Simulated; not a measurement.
AlRh3N (anti-perovskite), relaxed with PBE (plane waves, PAW): a = 4.0352 Å, b = 4.0352 Å, c = 4.0352 Å, α = 90.00°, β = 90.00°, γ = 90.00°.

- ΔH_f (eV/atom) = -0.12
- B₀ by P(V) fit (GPa) = 219

**Question.** The same phase is relaxed and computed with PBEsol in the same code. What are the cell and these values now?

**Answer.** a = 3.990 Å, b = 3.990 Å, c = 3.990 Å, α = 90.00°, β = 90.00°, γ = 90.00°.

ΔH_f (eV/atom): -0.18
B₀ by P(V) fit (GPa): 246

Typed or built starts, not in the databases checked: AlRh3N, anti-perovskite. Began spin-polarised and lost the moments: AlRh3N, anti-perovskite with PBE; AlRh3N, anti-perovskite with PBEsol. All cells were relaxed under the symmetry of their starts (and spin orders); stability against distortions was not tested throughout. Scalar-relativistic: spin–orbit coupling is off unless named, which matters more the heavier the elements.

Potentials: the later of the program's two PAW sets.

The program is a plane-wave DFT code.

Formation energies count from the lowest solids of the elements computed at the same level, not from gases.
